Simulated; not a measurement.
Problem. TeO2 in space group P2_12_12_1 (No. 19; Te on 4a, O on 4a, O on 4a) is relaxed with plane-wave PAW PBE. What lattice parameters of the conventional cell result?

Solution. a = 4.502 Å, b = 5.142 Å, c = 8.841 Å.

Problem. Give the free coordinates with the occupied sites.

Solution. In one choice of origin and axes:

```tsv
atom	site	symmetry	x	y	z
Te	4a	1	0.3850	0.0451	0.6039
O	4a	1	0.2804	0.3576	0.4593
O	4a	1	0.1598	0.7559	0.2803
```

Problem. Is it a metal or does it have a gap at this level?

Solution. A gap of 2.93 eV, indirect.

The first step of the workflow began from a Materials Project structure, measured or hypothetical; the Crystallography Open Database files this formula in space group No. 19, but the cells were not matched. Whether it is the stable phase at ambient conditions was not checked. Symmetry was held in the PBE relaxation; whether a distortion lowers the energy is not shown. Scalar-relativistic: spin–orbit coupling is off unless named, which matters more the heavier the elements.

Potentials: the earlier of the program's two PAW sets.
